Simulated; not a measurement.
SrTiO₃:
```
SrTiO3
1.0
    3.85481     0.00000     0.00000
    0.00000     3.85481     0.00000
    0.00000     0.00000     3.85481
Sr Ti O
1 1 3
Direct
  0.00000   0.00000   0.00000
  0.50000   0.50000   0.50000
  0.50000   0.00000   0.50000
  0.00000   0.50000   0.50000
  0.50000   0.50000   0.00000
```

Relaxed with LDA. Special points in fractions of this cell's reciprocal vectors: Γ (0.000, 0.000, 0.000); X (0.000, 0.500, 0.000); M (0.500, 0.500, 0.000); R (0.500, 0.500, 0.500).

**Question.** List the band energies nearest the valence-band maximum at these points for LDA in a plane-wave PAW code.

**Answer.** In eV from the valence-band maximum; about four levels below and three above (degenerate sets whole), none deeper than 8.9 eV; points with the same levels are listed once.

```tsv
k	below	above
Γ	-1.25 -1.25 -1.25 -0.31 -0.31 -0.31	1.86 1.86 1.86
X	-2.49 -2.49 -2.15 -0.71 -0.71	2.05 3.97 3.97
M	-1.69 -1.61 -1.61 -0.10	3.98 3.98 4.44
R	-3.87 -3.87 -3.87 0.00 0.00 0.00	4.71 4.71 4.71
```

Space group Pm-3m (cubic perovskite). The cell was relaxed with LDA under the symmetry of its start. At this level the phase is dynamically unstable (imaginary phonons). The run is not spin-polarised. Spin–orbit coupling is left out wherever it is not named.

Potentials: the earlier of the program's two PAW sets. The files were generated under PBE; for other functionals the program regenerates the frozen cores, and for LDA and PBEsol the local potential too.
